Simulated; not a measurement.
AlP in space group P6_222 (No. 180; Al on 3d, P on 3c) under volume change, HSE06 in a plane-wave PAW code, shape and atoms relaxed at each volume.

```json
[
 {"V (Å³/atom)": "16.620", "E − E(relaxed) (meV/atom)": "54.4", "P (GPa)": "11.46", "gap on the k-mesh (eV)": "1.40"},
 {"V (Å³/atom)": "17.168", "E − E(relaxed) (meV/atom)": "___", "P (GPa)": "___", "gap on the k-mesh (eV)": "___"},
 {"V (Å³/atom)": "17.716", "E − E(relaxed) (meV/atom)": "___", "P (GPa)": "___", "gap on the k-mesh (eV)": "___"},
 {"V (Å³/atom)": "18.264", "E − E(relaxed) (meV/atom)": "0.0", "P (GPa)": "0.00", "gap on the k-mesh (eV)": "1.57"},
 {"V (Å³/atom)": "18.812", "E − E(relaxed) (meV/atom)": "4.9", "P (GPa)": "-2.80", "gap on the k-mesh (eV)": "1.60"},
 {"V (Å³/atom)": "19.360", "E − E(relaxed) (meV/atom)": "18.7", "P (GPa)": "-5.20", "gap on the k-mesh (eV)": "1.62"},
 {"V (Å³/atom)": "19.908", "E − E(relaxed) (meV/atom)": "40.1", "P (GPa)": "-7.25", "gap on the k-mesh (eV)": "1.64"}
]
```

Q: Some entries are withheld; supply them.

A: 
- 17.168, E − E(relaxed) (meV/atom): 22.9
- 17.168, P (GPa): 7.05
- 17.168, gap on the k-mesh (eV): 1.49
- 17.716, E − E(relaxed) (meV/atom): 5.4
- 17.716, P (GPa): 3.26
- 17.716, gap on the k-mesh (eV): 1.54

Q: What does a third-order Birch–Murnaghan fit give for V₀, B₀ and B′?

A: V₀ = 18.26 Å³/atom, B₀ = 100 GPa, B′ = 4.1.

A made-up cell: these elements were put on the sites of a structure type; neither database checked (COD, Materials Project) lists it. It is not the phase usual at ambient conditions (space group No. 216). Symmetry was held in the HSE06 relaxation; whether a distortion lowers the energy is not shown.

Potentials: the later of the program's two PAW sets.
